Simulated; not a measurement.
Polymorphs of AlN, each relaxed with the unnamed program at the PBE level (PAW):

A: rock salt (Fm-3m), a = b = c = 4.070 Å, α = β = γ = 90.00°

B: Pm-3n, a = b = c = 5.372 Å, α = β = γ = 90.00°

C: wurtzite (P6_3mc), a = b = 3.130 Å, c = 5.017 Å, α = β = 90.00°, γ = 120.00°

D: CsCl type (Pm-3m), a = 2.613 Å, b = 2.613 Å, c = 2.613 Å, α = 90.00°, β = 90.00°, γ = 90.00°

### Question
Order them by energy per atom at 0 K (lowest first) at the level PBE.

### Answer
C (+0 meV/atom), B (+113 meV/atom), A (+170 meV/atom), D (+1726 meV/atom)

### Question
Give each one's gap.

### Answer
A 4.44 eV; B 2.64 eV; C 4.04 eV; D no gap.

Constructed cells (a structure type filled with these elements, in neither database checked): D. Typed or built starts, not in the databases checked: B. Not the usual ambient phase: A; B; D. All cells were relaxed under the symmetry of their starts (and spin orders); stability against distortions was not tested throughout.

Energies hold the estimated change up to a 700 eV cutoff; steps of a few meV lie near the error of the meshes.

Potentials: the earlier of the program's two PAW sets.
